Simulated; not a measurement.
Crystals of one structure type (rock salt), relaxed and computed with DFT-r²SCAN with PAW potentials.

```
crystal  a (Å)  ΔH_f (eV/atom)  B₀ by P(V) fit (GPa)
-------  -----  --------------  --------------------
MoRu     5.072            0.90                   230
MoPd     5.184            1.17                   184
TeMo     5.549            0.92                   118
TaMo     5.311            1.07                   177
MoW      5.212            1.40                   209
MoPt     5.216            0.73                   213
```

Typed or built starts, not in the databases checked: MoRu, rock salt; MoPd, rock salt; TeMo, rock salt; TaMo, rock salt; MoW, rock salt; MoPt, rock salt. Unstable at this level: MoRu, rock salt; MoPd, rock salt; TeMo, rock salt; TaMo, rock salt; MoW, rock salt. All cells were relaxed under the symmetry of their starts (and spin orders); stability against distortions was not tested throughout. Rows with no word on spin ran without spin polarisation. Scalar-relativistic: spin–orbit coupling is off unless named, which matters more the heavier the elements.

Potentials: the earlier of the program's two PAW sets.

Formation energies count from the lowest solids of the elements computed at the same level, not from gases.
